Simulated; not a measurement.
Geometry optimisation: input, command and trajectory.

```yaml
crystal:
  lattice:
    - [3.9640986259, 0.0, 0.0]
    - [0.0, 3.9640986259, 0.0]
    - [0.0, 0.0, 3.9640986259]
  atoms:
    - { symbol: Hf, position: [0.0, 0.0, 0.0] }
    - { symbol: Os, position: [0.0, 0.5, 0.5] }
    - { symbol: Os, position: [0.5, 0.0, 0.5] }
    - { symbol: Os, position: [0.5, 0.5, 0.0] }
basis:
  ecutwfc: 420
kpoints:
  mp_grid: { grid: [10, 10, 10] }
hamiltonian:
  xc: pbesol
scf:
  occupations: { method: gaussian, width: 0.1 }
output:
  forces: true
  stress: true
  eigenvalues: true
relax:
  adjacent_minimum: "off"
  f_tol: 0.01
  max_steps: 60
  cell: { stress_tol: 0.1 }
```

```bash
dft run input.yaml --threads 1 --pin off --max-ram 2560MiB --backend cpu --events-out ev --progress --plain --runs-dir out
```

Computed with an electronic-structure code, DFT PBEsol, scalar-relativistic, plane waves, PAW.

Of 5 frames 5 are shown, positions in Å and forces in eV/Å; the SCF threshold varies from step to step. Steps run on the plane waves of an earlier cell, with a Pulay correction in the pressure. The basis is chosen afresh for the last frame, the zero of the energies, and at times for earlier ones too; energy and pressure can step there, also at an unchanged geometry. Where two frames share a geometry here, they differ by under 2 meV/atom and 0.3 GPa. The mark taken_back stands on steps that the optimiser undid.

```xyz
4
Lattice="3.9641 0.0000 0.0000 0.0000 3.9641 0.0000 0.0000 0.0000 3.9641" Properties=species:S:1:pos:R:3:forces:R:3 pbc="T T T" step=1 free_energy_over_end_meV_per_atom=7.19 pressure_GPa=-6.58
Hf    0.0000    0.0000    0.0000    0.0000    0.0000    0.0000
Os    0.0000    1.9820    1.9820    0.0000    0.0000    0.0000
Os    1.9820    0.0000    1.9820    0.0000    0.0000    0.0000
Os    1.9820    1.9820    0.0000    0.0000    0.0000    0.0000
4
Lattice="3.8564 0.0000 0.0000 0.0000 3.8564 0.0000 0.0000 0.0000 3.8564" Properties=species:S:1:pos:R:3:forces:R:3 pbc="T T T" step=2 free_energy_over_end_meV_per_atom=55.64 pressure_GPa=21.33 taken_back
Hf    0.0000    0.0000    0.0000    0.0000    0.0000    0.0000
Os    0.0000    1.9282    1.9282    0.0000    0.0000    0.0000
Os    1.9282    0.0000    1.9282    0.0000    0.0000    0.0000
Os    1.9282    1.9282    0.0000    0.0000    0.0000    0.0000
4
Lattice="3.9376 0.0000 0.0000 0.0000 3.9376 0.0000 0.0000 0.0000 3.9376" Properties=species:S:1:pos:R:3:forces:R:3 pbc="T T T" step=3 free_energy_over_end_meV_per_atom=-0.08 pressure_GPa=-0.69
Hf    0.0000    0.0000    0.0000    0.0000    0.0000    0.0000
Os    0.0000    1.9688    1.9688    0.0000    0.0000    0.0000
Os    1.9688    0.0000    1.9688    0.0000    0.0000    0.0000
Os    1.9688    1.9688    0.0000    0.0000    0.0000    0.0000
4
Lattice="3.9346 0.0000 0.0000 0.0000 3.9346 0.0000 0.0000 0.0000 3.9346" Properties=species:S:1:pos:R:3:forces:R:3 pbc="T T T" step=4 free_energy_over_end_meV_per_atom=-0.17 pressure_GPa=0.03
Hf    0.0000    0.0000    0.0000    0.0000    0.0000    0.0000
Os    0.0000    1.9673    1.9673    0.0000    0.0000    0.0000
Os    1.9673    0.0000    1.9673    0.0000    0.0000    0.0000
Os    1.9673    1.9673    0.0000    0.0000    0.0000    0.0000
4
Lattice="3.9346 0.0000 0.0000 0.0000 3.9346 0.0000 0.0000 0.0000 3.9346" Properties=species:S:1:pos:R:3:forces:R:3 pbc="T T T" step=5 free_energy_over_end_meV_per_atom=0.00 pressure_GPa=0.04
Hf    0.0000    0.0000    0.0000    0.0000    0.0000    0.0000
Os    0.0000    1.9673    1.9673    0.0000    0.0000    0.0000
Os    1.9673    0.0000    1.9673    0.0000    0.0000    0.0000
Os    1.9673    1.9673    0.0000    0.0000    0.0000    0.0000
```

Time: 52 s on 1 thread of Arm Neoverse V1 (shared host), peak memory 0.42 GiB.

Spin–orbit coupling is left out, which can shift energies with elements as heavy as these.